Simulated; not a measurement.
The relaxed structure here is a generated cell of Ni: the first start was made by placing the elements on the sites of a structure type, and the end was not matched to a known phase here, so it may be hypothetical. Known forms of Ni include space group No. 225.

One stationary structure of Ni. Space group I4/mmm (No. 139), AFLOW prototype A_tI2_139_a (A_a). Calculation: r2SCAN (plane waves to 500 eV, PAW, scalar-relativistic).

```cif
data_Ni
_chemical_formula_sum 'Ni1'
_space_group_name_H-M_alt 'P 1'
_space_group_IT_number 1
_cell_length_a 2.41183
_cell_length_b 2.41183
_cell_length_c 2.41183
_cell_angle_alpha 105.432
_cell_angle_beta 105.432
_cell_angle_gamma 117.893
loop_
_space_group_symop_operation_xyz
  'x, y, z'
loop_
_atom_site_label
_atom_site_type_symbol
_atom_site_fract_x
_atom_site_fract_y
_atom_site_fract_z
_atom_site_occupancy
Ni1 Ni 0.00000 0.00000 0.00000 1
```

| Quantity | Result |
|---|---|
| Volume per atom | 10.62 Å³ |
| Density | 9.18 g/cm³ |
| Band gap | zero (metallic) |
| Density of states at the Fermi level | about 1.0 states/eV/atom (0.05 eV Fermi–Dirac broadening, 24×24×24 k-mesh) |
| Magnetic moment | net 0.69 μB/atom, ferromagnetic |
| Shortest distances | Ni–Ni 2.41 Å |
| k-mesh | 24×24×24 |

Spin state reached: ferromagnetic (net 0.69 μB/atom), from parallel starting moments; other spin orders were not run from this start. r2SCAN tends to overstate moments in metals.

The run could not lower the symmetry of its start; a shaken copy of this end point relaxes with r2SCAN to P6₃/mmc (No. 194), 0.04 eV/atom lower.
